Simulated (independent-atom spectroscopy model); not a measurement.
**ZrBRh₃: ion backscattering**

Material: ZrBRh₃, density 9.801 g/cm³ (from a DFT-relaxed cell). Calculated for a thin film: kinematic factor at the mean atomic weight, Rutherford cross section in the laboratory frame with L'Ecuyer screening, area = atoms × cross section. Energy loss, isotope splitting and nuclear resonances are left out, resolution is ideal, and atoms about as light as the ion give no peak.

Conditions: 2 MeV ⁴He ions, scattering angle 170°.

```
energy (keV)  assignment  relative intensity  kinematic factor  cross section (b/sr)
         427           B                0.31            0.2136                0.0246
        1680          Zr                26.3            0.8401                  2.08
        1714          Rh               100.0            0.8569                  2.64
```

Task: How do the shares of the listed intensity compare with the atomic fractions?

Result: Rh: 79.0 % of the intensity, 60.0 % of the atoms; Zr: 20.8 % of the intensity, 20.0 % of the atoms; B: 0.2 % of the intensity, 20.0 % of the atoms. The Rutherford cross section grows roughly as Z².
